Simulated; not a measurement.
B2Ir in space group P6/mmm (No. 191; Ir on 1a, B on 2d) under volume change, DFT-PBEsol with PAW potentials, shape and atoms relaxed at each volume.

```json
[
 {"V (Å³/atom)": "8.024", "E − E(relaxed) (meV/atom)": "81.3", "P (GPa)": "35.68"},
 {"V (Å³/atom)": "8.289", "E − E(relaxed) (meV/atom)": "?", "P (GPa)": "?"},
 {"V (Å³/atom)": "8.553", "E − E(relaxed) (meV/atom)": "8.1", "P (GPa)": "10.05"},
 {"V (Å³/atom)": "8.818", "E − E(relaxed) (meV/atom)": "0.0", "P (GPa)": "-0.02"},
 {"V (Å³/atom)": "9.083", "E − E(relaxed) (meV/atom)": "7.3", "P (GPa)": "-8.59"},
 {"V (Å³/atom)": "9.347", "E − E(relaxed) (meV/atom)": "?", "P (GPa)": "?"},
 {"V (Å³/atom)": "9.612", "E − E(relaxed) (meV/atom)": "59.0", "P (GPa)": "-22.00"}
]
```

Complete the blanks.


- 8.289, E − E(relaxed) (meV/atom): 34.1
- 8.289, P (GPa): 21.85
- 9.347, E − E(relaxed) (meV/atom): 27.6
- 9.347, P (GPa): -15.83

What does a third-order Birch–Murnaghan fit give for V₀, B₀ and B′?

V₀ = 8.82 Å³/atom, B₀ = 308 GPa, B′ = 4.4.

A made-up cell: these elements were put on the sites of a structure type; neither database checked (COD, Materials Project) lists it. Its standing as an ambient phase is unchecked. The PBEsol relaxation kept the symmetry of its start. At this level the phase is dynamically unstable (imaginary phonons). No spin polarisation was allowed. Spin–orbit coupling is left out wherever it is not named.

Potentials: the earlier of the program's two PAW sets. The files were generated under PBE; for other functionals the program regenerates the frozen cores, and for LDA and PBEsol the local potential too.
